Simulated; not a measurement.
Input and command of a calculation (plane waves; scalar-relativistic PAW potentials unless the input names others):

```yaml
crystal:
  lattice:
    - [-3.3683660925, 3.3683660925, 2.6417788285]
    - [3.3683660925, -3.3683660925, 2.6417788285]
    - [3.3683660925, 3.3683660925, -2.6417788285]
  atoms:
    - { symbol: Mg, position: [0.6606731025, 0.1606731025, 0.821346205] }
    - { symbol: Mg, position: [0.1606731025, 0.3393268975, 0.5] }
    - { symbol: Mg, position: [0.3393268975, 0.8393268975, 0.178653795] }
    - { symbol: Mg, position: [0.8393268975, 0.6606731025, 0.5] }
    - { symbol: Zn, position: [0.25, 0.25, 0.0] }
    - { symbol: Zn, position: [0.75, 0.75, 0.0] }
basis:
  ecutwfc: 420
kpoints:
  mp_grid: { grid: [10, 10, 10] }
hamiltonian:
  xc: pbe
scf:
  occupations: { method: fermi_dirac, width: 0.3 }
  n_extra_bands: 0
  max_iter: 80
output:
  forces: true
  eigenvalues: true
  stress: true
```

```bash
dft run input.yaml --threads 1 --pin off --max-ram 2560MiB --backend cpu --events-out ev --progress --plain --runs-dir out
```

Question: Will this input run?

Answer: The program refuses it, because of too few bands (scf.n_extra_bands: not typed → 0). Also changed, but not at fault: scf.occupations: {"method": "gaussian", "width": 0.1} → {"method": "fermi_dirac", "width": 0.3}. With the sound run's settings it is accepted.

Abridged log:
```
Error: inconsistent input (scf.n_extra_bands, scf.occupations.method): n_bands = 32 leaves no empty band above the 32 bands per channel that the deck's 64 electrons occupy, and the occupations search for the Fermi level (a smearing at a finite width, or tetrahedra): a level found among occupied bands alone can fill a metal as an insulator; raise scf.n_extra_bands until at least 33 bands are solved (omitted, it auto-derives to 43) (see scf.n_extra_bands in the input reference)
```